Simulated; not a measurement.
**Does relaxation matter for the field gradients of ZnS with indium replacing Zn?**

Start: a supercell of ZnS (space group P6_3mc) built from a COD entry, with all atoms left at the host's positions.

```cif
data_Zn15InS16
_symmetry_space_group_name_H-M 'P3m1'
_symmetry_Int_Tables_number 156
_cell_length_a 7.6454
_cell_length_b 7.6454
_cell_length_c 12.5200
_cell_angle_alpha 90.000
_cell_angle_beta 90.000
_cell_angle_gamma 120.000
loop_
_atom_site_label
_atom_site_type_symbol
_atom_site_symmetry_multiplicity
_atom_site_Wyckoff_symbol
_atom_site_fract_x
_atom_site_fract_y
_atom_site_fract_z
Zn1 Zn 3 d 0.8333 0.6667 0.0000
Zn3 Zn 1 b 0.3333 0.6667 0.0000
Zn5 Zn 3 d 0.8333 0.6667 0.5000
Zn7 Zn 1 b 0.3333 0.6667 0.5000
In In 1 a 0.0000 0.0000 0.2500
Zn10 Zn 3 d 0.0000 0.5000 0.2500
Zn13 Zn 3 d 0.1667 0.8333 0.7500
Zn16 Zn 1 c 0.6667 0.3333 0.7500
S17 S 3 d 0.8333 0.6667 0.1875
S19 S 1 b 0.3333 0.6667 0.1875
S21 S 3 d 0.8333 0.6667 0.6875
S23 S 1 b 0.3333 0.6667 0.6875
S25 S 1 a 0.0000 0.0000 0.4375
S26 S 3 d 0.0000 0.5000 0.4375
S29 S 3 d 0.1667 0.8333 0.9375
S32 S 1 c 0.6667 0.3333 0.9375
```

One atom of each set is listed.

Level of theory: DFT, PBE, plane waves and PAW, scalar-relativistic, 420 eV cutoff, Γ-centred 3×3×2 k-points, Fermi–Dirac smearing 0.01 eV, cell charge +1.

The largest force at the start is 1.7 eV/Å. Relaxing the ions at fixed cell moves them by 0.134 Å at most (atom 25, S) and 0.061 Å rms.

| site | moved (Å) | first shell before | first shell after | V_zz before (10²¹ V/m²) | η before |
| --- | --- | --- | --- | --- | --- |
| Zn1 | 0.093 | 4 S at 2.34–2.35 Å | 4 S at 2.32–2.38 Å | 1.75 | 0.15 |
| Zn3 | 0.020 | 4 S at 2.34–2.35 Å | 4 S at 2.33–2.36 Å | 0.72 | 0.00 |
| Zn5 | 0.077 | 4 S at 2.34–2.35 Å | 4 S at 2.31–2.37 Å | 1.09 | 0.28 |
| In | 0.018 | 4 S at 2.34–2.35 Å | 4 S at 2.46–2.47 Å | -0.89 | 0.00 |
| Zn10 | 0.059 | 4 S at 2.34–2.35 Å | 4 S at 2.31–2.35 Å | -1.37 | 0.46 |
| Zn13 | 0.011 | 4 S at 2.34–2.35 Å | 4 S at 2.33–2.35 Å | 0.39 | 0.31 |
| S17 | 0.121 | 3 Zn at 2.34–2.35 Å, 1 In at 2.34 Å | 3 Zn at 2.35–2.38 Å, 1 In at 2.47 Å | 3.79 | 0.26 |
| S19 | 0.012 | 4 Zn at 2.34–2.35 Å | 4 Zn at 2.32–2.36 Å | -1.30 | 0.00 |
| S25 | 0.134 | 3 Zn at 2.34 Å, 1 In at 2.35 Å | 3 Zn at 2.37 Å, 1 In at 2.46 Å | 4.13 | 0.00 |
| S26 | 0.013 | 4 Zn at 2.34–2.35 Å | 4 Zn at 2.31–2.34 Å | -0.87 | 0.75 |
| S29 | 0.009 | 4 Zn at 2.34–2.35 Å | 4 Zn at 2.32–2.35 Å | -0.40 | 0.35 |
| S32 | 0.021 | 4 Zn at 2.34–2.35 Å | 4 Zn at 2.32–2.34 Å | 0.33 | 0.00 |

(1) What are V_zz and η after the relaxation?

Answers

(1) 

```
site  V_zz after  η after  change of V_zz
 Zn1        2.76     0.06           +1.01
 Zn3        0.98     0.00           +0.26
 Zn5        1.90     0.56           +0.81
  In       -1.15     0.00           -0.26
Zn10        2.10     0.72               –
Zn13        0.38     0.71           -0.01
 S17        4.13     0.11           +0.34
 S19       -0.39     0.00           +0.91
 S25        5.22     0.00           +1.09
 S26        1.09     0.12               –
 S29       -0.38     0.82               –
 S32       -0.59     0.00           -0.92
```

The largest change of V_zz along a kept axis is on S25, from 4.13 to 5.22. In per cent, |V_zz| changes by +37 to +74 on Zn, +30 on In, -70 to +26 on S (all sites that start above 0.5, bar those whose gradient vanishes or changes sign or whose main axis turns by over 40°). Where |V_zz| stays above 0.1 and the axes keep their order, η moves most on Zn13, from 0.31 to 0.71. V_zz changes sign on S32 (same axis). On Zn10, S26, S29 the largest principal value lies along another axis in the second run, so the two V_zz can't be compared directly. The table leaves out 4 of the 16 sites, with |V_zz| up to 1.13; their tensors move by 0.83 at most along any direction. The statements above cover all sites. The host's own positions weren't relaxed first, so part of the change far from the defect can be the host's relaxation.

The defect repeats with the cell of 32 atoms, so it feels its images: sites between two images don't show the values beside a lone defect, and zeros or small values of η there can come from the images' arrangement. S and Zn carry a gradient in the pure host already, so the values there aren't the defect's effect alone. A uniform background compensates the cell's charge. Without spin–orbit coupling (the program notes it for In) the gradients can shift by some per cent, and by up to a factor of two, as the program warns.
Before: The neighbours have not yet relaxed around the defect (largest force 1.7 eV/Å), so a real crystal will differ.
After: The relaxation keeps the site symmetry 3m of the start, so the impurity can move only along its axis; a start off the site could end lower.

Timing: of two timed runs behind this (inputs of 32 atoms), the shorter took 82 s of wall time and the longer 3.2 min, on one thread of Intel Xeon Platinum 8488C (Sapphire Rapids). Launch command: `dft run input.yaml --threads 1 --pin off --max-ram 3072MiB --backend cpu --events-out ev --progress --plain --runs-dir out`. The machines were shared, so the times are rough. The program was a development build.
